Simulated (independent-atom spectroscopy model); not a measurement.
**Simulated characterisation of Mg₂GeSe₄**

Density 4.32 g/cm³ (from a DFT-relaxed cell); formula mass 437 g/mol; mass fractions Mg 11.1 %, Ge 16.6 %, Se 72.3 %.

**Ion backscattering.** Calculated for a thin film: kinematic factor at the mean atomic weight, Rutherford cross section in the laboratory frame with L'Ecuyer screening, area = atoms × cross section. Energy loss, isotope splitting and nuclear resonances are left out, resolution is ideal, and atoms about as light as the ion give no peak.

Conditions: 2 MeV ⁷Li ions, scattering angle 150°.

| energy (keV) | assignment | relative intensity | kinematic factor | cross section (b/sr) |
| --- | --- | --- | --- | --- |
| 659 | Mg | 5.5 | 0.3293 | 0.413 |
| 1393 | Ge | 22.1 | 0.6965 | 3.35 |
| 1434 | Se | 100.0 | 0.7171 | 3.79 |

**Neutron scattering length density.** Computed from tabulated neutron scattering lengths and cross sections; absorption goes as the wavelength, and magnetic scattering is left out.

Wavelength 0.5 Å.

* Scattering length density: 3.02 × 10⁻⁶ Å⁻²
* Critical q: 0.0123 Å⁻¹
* Absorption coefficient: 0.0813 cm⁻¹
* Incoherent coefficient: 0.00964 cm⁻¹
* N × coherent cross section (no crystal structure): 0.283 cm⁻¹
* 1/e length, absorption and incoherent: 110 mm
* X-ray scattering length density at Cu Kα (rₑNΣf₁, Henke): 31.5 × 10⁻⁶ Å⁻²
